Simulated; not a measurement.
An input:

Input:
```yaml
crystal:
  lattice:
    - [6.2195449501, 0.0, 0.0]
    - [0.0, 6.1589615298, 0.0]
    - [-2.2911304218, 0.0, 5.7952699275]
  atoms:
    - { symbol: Sb, position: [0.1494346753, 0.3712653513, 0.3708941789] }
    - { symbol: Sb, position: [0.8505653247, 0.6287346487, 0.6291058211] }
    - { symbol: Sb, position: [0.8505653247, 0.8712653513, 0.1291058211] }
    - { symbol: Sb, position: [0.1494346753, 0.1287346487, 0.8708941789] }
    - { symbol: Ru, position: [0.2959708473, 0.9876108732, 0.3026073429] }
    - { symbol: Ru, position: [0.7040291527, 0.0123891268, 0.6973926571] }
    - { symbol: Ru, position: [0.7040291527, 0.4876108732, 0.1973926571] }
    - { symbol: Ru, position: [0.2959708473, 0.5123891268, 0.8026073429] }
    - { symbol: S, position: [0.3527745275, 0.6321696913, 0.1795883561] }
    - { symbol: S, position: [0.6472254725, 0.3678303087, 0.8204116439] }
    - { symbol: S, position: [0.6472254725, 0.1321696913, 0.3204116439] }
    - { symbol: S, position: [0.3527745275, 0.8678303087, 0.6795883561] }
kpoints:
  mp_grid: { grid: [5, 5, 5] }
hamiltonian:
  xc: r2scan
  pseudopotentials: { kind: paw }
scf:
  occupations: { method: gaussian, width: 0.01 }
relax:
  f_tol: 0.01
  max_steps: 60
  cell: { stress_tol: 0.015 }
output: { eigenvalues: true }
```

**Question.** How many symmetry operations and irreducible k-points will the run report?

**Answer.** 4 operations, 39 of 125 k-points.

**Question.** With a cutoff of 500 eV, how many plane waves at Γ?

**Answer.** 5601.

It took around 2.3 core-minutes (rough) on shared server cores.

Space group P2_1/c. The first step of the workflow began from a Materials Project structure, measured or hypothetical; the Crystallography Open Database copy checked does not list it. Its standing as an ambient phase is unchecked. The cell was relaxed with r²SCAN under the symmetry of its start; its stability against distortions is not shown here. The run is not spin-polarised. Spin–orbit coupling is left out wherever it is not named.

Potentials: the later of the program's two PAW sets.

The program is a plane-wave DFT code.
